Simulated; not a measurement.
# YGe2Rh2: vacancy hop by nudged elastic band

The input file (plane waves):

```yaml
crystal:
  lattice:
    - [0.0, 8.137494, 4.0e-07]
    - [8.137494, 0.0, 4.0e-07]
    - [2.03437375, 2.03437375, -5.0608948]
  atoms:
    - { symbol: "Y", position: [-0.00461083, 0.0033452, 0.00235252] }
    - { symbol: Ge, position: [0.18921425, 0.18416635, 0.24965559] }
    - { symbol: Ge, position: [0.30942407, 0.31386444, 0.75114767] }
    - { symbol: Rh, position: [0.37259157, 0.11923574, 0.50292801] }
    - { symbol: "Y", position: [-0.00120053, 0.50130636, -9.359e-05] }
    - { symbol: Ge, position: [0.19133836, 0.69096493, 0.23845753] }
    - { symbol: Ge, position: [0.30718367, 0.81150341, 0.76356479] }
    - { symbol: Rh, position: [0.37738471, 0.62266101, 0.49859675] }
    - { symbol: Rh, position: [0.12733918, 0.87555425, 0.50116377] }
    - { symbol: "Y", position: [0.50098052, 0.00082492, -0.00110761] }
    - { symbol: Ge, position: [0.68573295, 0.18831, 0.24276447] }
    - { symbol: Ge, position: [0.81179169, 0.30785484, 0.75734328] }
    - { symbol: Rh, position: [0.8736769, 0.12571119, 0.49087056] }
    - { symbol: Rh, position: [0.62542703, 0.37419755, 0.50314413] }
    - { symbol: "Y", position: [0.50280537, 0.49635429, 0.00796084] }
    - { symbol: Ge, position: [0.69355573, 0.69101702, 0.24045501] }
    - { symbol: Ge, position: [0.80602357, 0.81216244, 0.75959605] }
    - { symbol: Rh, position: [0.87631871, 0.62465682, 0.49606631] }
    - { symbol: Rh, position: [0.62540088, 0.87538114, 0.49985246] }
kpoints:
  mp_grid: { grid: [2, 2, 3] }
magnetization:
  spin_polarized: false
scf:
  occupations: { method: gaussian, width: 0.1 }
hamiltonian:
  pseudopotentials: { kind: paw }
  xc: pbe
basis:
  ecutwfc: 420
neb:
  images: 5
  relax_end_points: true
  climbing: true
  f_tol: 0.05
  max_iterations: 40
  order_check: false
  final_atoms:
    - { symbol: "Y", position: [-0.00461083, 0.0033452, 0.00235252] }
    - { symbol: Ge, position: [0.18921425, 0.18416635, 0.24965559] }
    - { symbol: Ge, position: [0.30942407, 0.31386444, 0.75114767] }
    - { symbol: Rh, position: [0.1215242, 0.37544457, 0.50248611] }
    - { symbol: "Y", position: [-0.00120053, 0.50130636, -9.359e-05] }
    - { symbol: Ge, position: [0.19133836, 0.69096493, 0.23845753] }
    - { symbol: Ge, position: [0.30718367, 0.81150341, 0.76356479] }
    - { symbol: Rh, position: [0.37738471, 0.62266101, 0.49859675] }
    - { symbol: Rh, position: [0.12733918, 0.87555425, 0.50116377] }
    - { symbol: "Y", position: [0.50098052, 0.00082492, -0.00110761] }
    - { symbol: Ge, position: [0.68573295, 0.18831, 0.24276447] }
    - { symbol: Ge, position: [0.81179169, 0.30785484, 0.75734328] }
    - { symbol: Rh, position: [0.8736769, 0.12571119, 0.49087056] }
    - { symbol: Rh, position: [0.62542703, 0.37419755, 0.50314413] }
    - { symbol: "Y", position: [0.50280537, 0.49635429, 0.00796084] }
    - { symbol: Ge, position: [0.69355573, 0.69101702, 0.24045501] }
    - { symbol: Ge, position: [0.80602357, 0.81216244, 0.75959605] }
    - { symbol: Rh, position: [0.87631871, 0.62465682, 0.49606631] }
    - { symbol: Rh, position: [0.62540088, 0.87538114, 0.49985246] }
```

Run with:

```bash
dft run input.yaml --threads 4 --pin off --max-ram 8192MiB --backend cpu --events-out ev --progress --plain --runs-dir out
```

Origin of the cell: a database entry, scaled a little.

The cell is 2×2×1 cells of YGe2Rh2 with one Rh taken out; atom 4 (Rh) hops into the empty site, 2.92 Å away before the end points are relaxed. All atoms were shaken by about 0.02 Å first.

Output (shortened):

```
SCF iter   1: F=—  HF=-94589.934679 eV  Δρ=4.06e-3  dr2=3.09e-2  defer=30
SCF iter   2: F=—  HF=-94589.937275 eV  Δρ=2.04e-3  dr2=9.97e-3  defer=35
SCF iter   3: F=—  HF=-94589.936884 eV  Δρ=3.93e-4  dr2=8.04e-4  defer=35
[… 2 lines left out …]
SCF iter   6: F=—  HF=-94589.937441 eV  Δρ=3.21e-5  dr2=4.48e-6  defer=35
SCF iter   7: F=—  HF=-94589.937441 eV  Δρ=9.58e-6  dr2=5.57e-7  defer=35
SCF iter   8: F=-94589.937441 eV  HF=-94589.937441 eV  Δρ=3.51e-6  dr2=7.16e-8
NEB iter   1: max|band force component| = 1.961e1 eV/Å  barrier→ = 13.9787 eV  barrier← = 13.9788 eV  Δτ_max = 0.2000 Å  (73 SCF iters)
NEB iter   2: max|band force component| = 8.882e0 eV/Å  barrier→ = 6.4242 eV  barrier← = 6.4242 eV  Δτ_max = 0.1947 Å  (53 SCF iters)
NEB iter   3: max|band force component| = 3.139e0 eV/Å  barrier→ = 3.6622 eV  barrier← = 3.6623 eV  Δτ_max = 0.1963 Å  (50 SCF iters)
NEB iter   4: max|band force component| = 1.332e0 eV/Å  barrier→ = 2.6796 eV  barrier← = 2.6796 eV  Δτ_max = 0.1999 Å  (46 SCF iters)
NEB iter   5: max|band force component| = 3.893e-1 eV/Å  barrier→ = 2.4675 eV  barrier← = 2.4675 eV  CI = image 3  Δτ_max = 0.1809 Å  (41 SCF iters)
NEB iter   6: max|band force component| = 3.640e-1 eV/Å  barrier→ = 2.4631 eV  barrier← = 2.4631 eV  CI = image 3  Δτ_max = 0.0560 Å  (43 SCF iters)
NEB iter   7: max|band force component| = 1.892e-1 eV/Å  barrier→ = 2.4442 eV  barrier← = 2.4443 eV  CI = image 3  Δτ_max = 0.1980 Å  (37 SCF iters)
NEB iter   8: max|band force component| = 1.802e-1 eV/Å  barrier→ = 2.4482 eV  barrier← = 2.4483 eV  CI = image 3  Δτ_max = 0.0233 Å  (43 SCF iters)
NEB iter   9: max|band force component| = 7.821e-2 eV/Å  barrier→ = 2.4427 eV  barrier← = 2.4427 eV  CI = image 3  Δτ_max = 0.0261 Å  (33 SCF iters)
NEB iter  10: max|band force component| = 4.104e-2 eV/Å  barrier→ = 2.4411 eV  barrier← = 2.4411 eV  CI = image 3  Δτ_max = 0.0000 Å  (34 SCF iters)
--- NEB band (7 images, 10 band iterations, 453 SCF iterations, 85 more in tests of the images' electronic states and relaxations of end points) ---
  forward barrier  = 2.441096 eV
  backward barrier = 2.441119 eV
  lagrangian_above_aufbau_ev (what the smearing adds, to first order; not taken off the barriers): saddle image -0.036360 eV, end points -0.026044 and -0.026227 eV
  climbing image's point = of an order that was not read
  energies are F+E_penalty+E_count in eV, relative to image 0
  image     s (Å)  Δ vs image 0  max|band force component| (eV/Å)
      0    0.0000      0.000000                                 —
      1    0.6987      0.892774                          3.490e-3
      2    1.3974      2.277994                          2.148e-2
  *   3    2.0962      2.441096                          4.104e-2
      4    2.7796      2.249375                          1.829e-2
      5    3.4632      0.854369                          4.058e-3
      6    4.1468     -0.000023                                 —
```

The converged band:

```
image  path over all atoms (Å)  ΔF (eV)  Rh x     y  z (Å)
    0                     0.00    0.000  2.01  4.09  -2.53
    1                     0.70    0.893  2.37  3.88  -2.36
    2                     1.40    2.278  2.90  3.66  -2.13
    3                     2.10    2.441  3.44  3.40  -1.93
    4                     2.78    2.249  3.68  2.88  -2.14
    5                     3.46    0.854  3.89  2.36  -2.37
    6                     4.15    0.000  4.09  2.01  -2.53
```

Highest image (3), forces in eV/Å:

```xyz
19
Lattice="0.000 8.137 0.000 8.137 0.000 0.000 2.034 2.034 -5.061" Properties=species:S:1:pos:R:3:forces:R:3 pbc="T T T" image=3
Y    -0.041   -0.037   -0.056    0.023    0.026    0.002
Ge    1.832    1.838   -1.412    0.004    0.011    0.018
Ge    4.122    4.125   -4.079   -0.024   -0.009    0.001
Rh    3.439    3.403   -1.928    0.015    0.031   -0.014
Y     4.006    0.015   -0.089   -0.003    0.000    0.003
Ge    5.735    2.118   -1.364    0.007   -0.010   -0.010
Ge    8.362    4.072   -3.780    0.008    0.002    0.003
Rh    6.117    4.114   -2.653   -0.008    0.015    0.002
Rh    7.948    2.016   -2.603   -0.015    0.014    0.004
Y     0.012    4.009   -0.088    0.010    0.002    0.001
Ge    2.117    5.731   -1.363    0.015    0.000   -0.001
Ge    4.066    8.364   -3.776    0.041   -0.011    0.001
Rh    2.015    7.949   -2.596    0.014   -0.018    0.006
Rh    4.113    6.113   -2.648   -0.005   -0.024   -0.001
Y     4.194    4.195    0.349   -0.038    0.009    0.021
Ge    6.070    6.069   -1.205   -0.006   -0.001    0.001
Ge    8.120    8.117   -3.809   -0.031   -0.014   -0.013
Rh    6.078    8.140   -2.441   -0.003   -0.009   -0.016
Rh    8.142    6.078   -2.439   -0.004   -0.015   -0.010
```

Barrier of this path: 2.44 eV forwards, 2.44 eV backwards, after 10 band iterations.

Caveats: no moments, though an odd count or open d shells may carry them; the k mesh is coarse if the cell is a metal; a small cell with a neutral vacancy and no spin, whose shape can make like sites unlike; the cell is held at a rescaled volume, and strain moves barriers; the hop was drawn among near neighbours and need not be the easiest path; few images and a loose tolerance, and neither the top nor the ends were tested for their order.

It ran for 19 min on 4 threads of Arm Neoverse V1 (shared host), peak memory 3 GiB, from the program's own first density.
